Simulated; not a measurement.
Zn2SnO4 (hypothetical normal spinel, Fd-3m, with Sn on the tetrahedral and Zn on the octahedral sites) at seven volumes, DFT-PBEsol with PAW potentials, atoms relaxed at each in a fixed cubic cell. One row is withheld.

```tsv
V (Å³/atom)	P (GPa)	gap on the k-mesh (eV)
10.468	19.66	0.70
10.813	11.98	0.61
11.158	?	?
11.503	0.01	0.44
11.849	-4.63	0.36
12.194	-8.55	0.28
12.539	-11.84	0.20
```

Fit the shown pressures and predict the withheld one.

P = (3/2)B₀(x^(7/2) − x^(5/2))[1 + (3/4)(B′ − 4)(x − 1)] with x = (V₀/V)^(2/3). Least squares on the six rows gives V₀ = 11.504 Å³/atom, B₀ = 168 GPa, B′ = 4.61. At V = 11.158, x = 1.0206 and P = 5.50 GPa. The run itself gave 5.49 GPa.

Do the same for the gap.

A parabola in y = ln(V/V₀) gives E_g = 0.44 + (-2.8)y + (0)y² eV; at y = -0.0305 that is 0.52 eV. The run gave 0.53 eV.

A made-up cell: these elements were put on the sites of a structure type; the Crystallography Open Database copy checked does not list it. Real Zn2SnO4 is an inverse spinel, with Zn on the tetrahedral sites and Zn and Sn sharing the octahedral ones, so these gaps are not those of the known compound. The cell was relaxed with PBEsol under the symmetry of its start; of distortions, only those at the zone centre were tested. Spin–orbit coupling is left out wherever it is not named.

Potentials: the earlier of the program's two PAW sets. The files were generated under PBE; for other functionals the program regenerates the frozen cores, and for LDA and PBEsol the local potential too.
